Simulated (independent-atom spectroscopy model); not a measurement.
Simulated ion backscattering from a thin film (Rutherford cross sections with L'Ecuyer screening, mean atomic weights, no energy loss or resonances); ideal resolution, and atoms about as light as the ion give no peak. Conditions: 2 MeV ⁴He ions, scattering angle 150°.

Question: Which composition gives this spectrum?

| energy (keV) | relative intensity |
| --- | --- |
| 1552 | 8.1 |
| 1614 | 86.0 |
| 1827 | 100.0 |

In this model the signal per atom, relative to the largest, is 0.163 for the peak at 1552, 0.215 for the peak at 1614, 1.00 for the peak at 1827.

A. HoGa₂Co₃
B. HoGa₆Co₆
C. Ho₂Ga₈Co
D. Ho₈Ga₃Co

Answer: C. Assignments: 1552 Co, 1614 Ga, 1827 Ho. Intensity over signal per atom gives Co 8.1/0.163 ≈ 50, Ga 86.0/0.215 ≈ 400, Ho 100.0/1.00 ≈ 100, in the ratio 1 : 8 : 2.
